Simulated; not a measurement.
Values for one crystal, relaxed and computed with DFT-PBEsol with PAW potentials; other levels are named.

```yaml
volume_per_atom: 13.89 Å³
band_gap: 0.57 eV (smallest direct gap 0.57 eV)
conduction_band_minimum: at Γ
mechanical_stability: stable (all eigenvalues of C positive)
electron_effective_mass: 0.16 along x (mₑ)
Electronic dielectric constant ε∞ (DFPT): 7.81 (xx = yy), 4.84 (zz)
Poisson's ratio: 0.26
```

Task: Pick the material that matches.
A) BaZrO3, cubic perovskite
B) ZnO, wurtzite
C) YN, rock salt
D) WO3, P4/nmm (W on 2c, O on 2c, O on 4d)

Result: D, WO3, P4/nmm (W on 2c, O on 2c, O on 4d)

The first step of the workflow began from a Materials Project structure, measured or hypothetical; the Crystallography Open Database files this formula in space group No. 129, but the cells were not matched. Whether it is the stable phase at ambient conditions was not checked. The PBEsol relaxation kept the symmetry of its start; whether a distortion lowers the energy is not shown. The run is not spin-polarised. No Hubbard U is applied. Spin–orbit coupling is left out wherever it is not named.

Potentials: the later of the program's two PAW sets.
